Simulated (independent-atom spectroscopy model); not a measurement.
**Angle-resolved photoemission from 0.37 nm Pt on Si**

Calculated: angle-resolved photoelectron peak ratio of a uniform film on a substrate, with effective attenuation lengths from TPP-2M inelastic mean free paths (nominal band gaps) corrected for elastic scattering by the single-scattering albedo, Dirac-Hartree-Slater cross sections, magic-angle geometry in the dipole approximation. Angles are from the surface normal. Film Pt (19.95 g/cm³) on Si (2.33 g/cm³), photon energy 1486.7 eV, peaks Pt 4d5/2 (film) and Si 2s (substrate).

Attenuation lengths: 1.05 nm for the film peak in the film, 1.16 nm for the substrate peak in the film and 2.75 nm in the substrate.

The ratio is R = R∞·[1 − exp(−d/(L_f cos θ))]/exp(−d/(L_s cos θ)), with L_f and L_s the first two lengths and R∞ = 5.566 the ratio of the bulk signals, which holds the third.

```
emission angle (°)  film/substrate ratio
                 0                  2.28
                10                  2.32
                20                  2.45
                30                  2.70
                40                  3.12
                45                  3.44
                50                  3.87
                55                  4.47
```
